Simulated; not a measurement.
## MgScBO4 — quadrupolar parameters

The cell is a computed structure from the Materials Project (it need not be an observed phase), atoms as given.

Space group Pmc2_1 (No. 26); a = 3.2624, b = 9.5263, c = 9.5424 Å.

```csv
site,Wyckoff,site symmetry,x,y,z
Mg1,2b,m..,0.5000,0.4418,0.0980
Mg3,2b,m..,0.5000,0.8187,0.1189
Sc5,2a,m..,0.0000,0.0567,0.9029
Sc7,2a,m..,0.0000,0.6675,0.8916
B9,2b,m..,0.5000,0.1281,0.1747
B11,2a,m..,0.0000,0.3739,0.8261
O13,2b,m..,0.5000,0.3657,0.5101
O15,2a,m..,0.0000,0.1320,0.4862
O17,2b,m..,0.5000,0.2591,0.2342
O19,2a,m..,0.0000,0.2410,0.7631
O21,2b,m..,0.5000,0.1150,0.0293
O23,2a,m..,0.0000,0.3898,0.9695
O25,2b,m..,0.5000,0.0027,0.2527
O27,2a,m..,0.0000,0.4956,0.7427
```

One atom of each set is listed.

Method: Kohn–Sham DFT, r2SCAN, plane waves and PAW, scalar-relativistic, 500 eV cutoff, Γ-centred 6×2×2 k-points, Fermi–Dirac smearing 0.02 eV.

V_zz is the principal component of the electric field gradient with the largest magnitude, η = (V_xx − V_yy)/V_zz and C_Q = eQV_zz/h.

25Mg: I = 5/2, Q = 199.4 mb; ⁴⁵Sc: I = 7/2, Q = -220.0 mb; ¹⁰B: I = 3, Q = 84.59 mb; O-17: I = 5/2, Q = -25.58 mb. Nuclear quadrupole moments: year-2017 set (Pyykkö).

**Question.** Which values are expected at the nuclei?

**Answer.** 

| site | atoms | first shell | V_xx, V_yy, V_zz (10²¹ V/m²) | η | C_Q (MHz) |
| --- | --- | --- | --- | --- | --- |
| Mg1 | 2 | 6 O at 2.02–2.22 Å | 0.013, 0.93, -0.95 | 0.97 | -4.56 |
| Mg3 | 2 | 6 O at 2.04–2.21 Å | -0.26, -0.77, 1.03 | 0.49 | 4.97 |
| Sc5 | 2 | 6 O at 1.97–2.24 Å | 1.37, 4.10, -5.47 | 0.50 | 29.1 |
| Sc7 | 2 | 6 O at 2.01–2.33 Å | -2.11, -2.53, 4.63 | 0.09 | -24.7 |
| B9 | 2 | 3 O at 1.37–1.41 Å | -1.13, -1.66, 2.79 | 0.19 | 5.71 |
| B11 | 2 | 3 O at 1.38–1.41 Å | -1.19, -1.62, 2.81 | 0.16 | 5.75 |
| O13 | 2 | 2 Sc at 2.01 Å, 2 Mg at 2.02–2.04 Å | -0.36, -0.46, 0.81 | 0.12 | -0.503 |
| O15 | 2 | 2 Sc at 1.97–2.11 Å, 2 Mg at 2.12 Å | -0.16, -1.02, 1.17 | 0.73 | -0.726 |
| O17 | 2 | 1 B at 1.37 Å, 1 Mg at 2.17 Å, 2 Sc at 2.33 Å | 1.11, 5.35, -6.46 | 0.66 | 4.00 |
| O19 | 2 | 1 B at 1.40 Å, 1 Sc at 2.20 Å, 2 Mg at 2.21 Å | 0.64, 5.48, -6.12 | 0.79 | 3.79 |
| O21 | 2 | 1 B at 1.39 Å, 2 Sc at 2.10 Å; also 2 Mg at 2.95–3.18 Å | 1.49, 6.50, -7.99 | 0.63 | 4.94 |
| O23 | 2 | 1 B at 1.38 Å, 2 Mg at 2.10 Å; also 2 Sc at 2.75–3.24 Å | 1.13, 5.66, -6.78 | 0.67 | 4.20 |
| O25 | 2 | 1 B at 1.41 Å, 1 Mg at 2.17 Å, 2 Sc at 2.24 Å | 0.52, 5.91, -6.43 | 0.84 | 3.98 |
| O27 | 2 | 1 B at 1.41 Å, 1 Sc at 2.17 Å, 2 Mg at 2.22 Å | 0.73, 5.47, -6.20 | 0.76 | 3.84 |

At Sc5 V_zz points along its shortest bond, to O (within 9°).

At this cell the r2SCAN pressure is -5 GPa, so with r2SCAN the cell would shrink if it were relaxed. The entry's cell may itself be off. The largest force is 0.4 eV/Å, so the atoms aren't at the calculated equilibrium and relaxing them would move these values. Where η is near 1 the sign of V_zz means little.

Hardware: 1 thread of Arm Neoverse V2 (aarch64; 8 cores open to the job, memory cap 2.5 GiB, no GPU), a shared host with a load of 0.2 a core. Wall time 2.1 min, CPU time 2.1 min, peak memory 1.2 GiB.
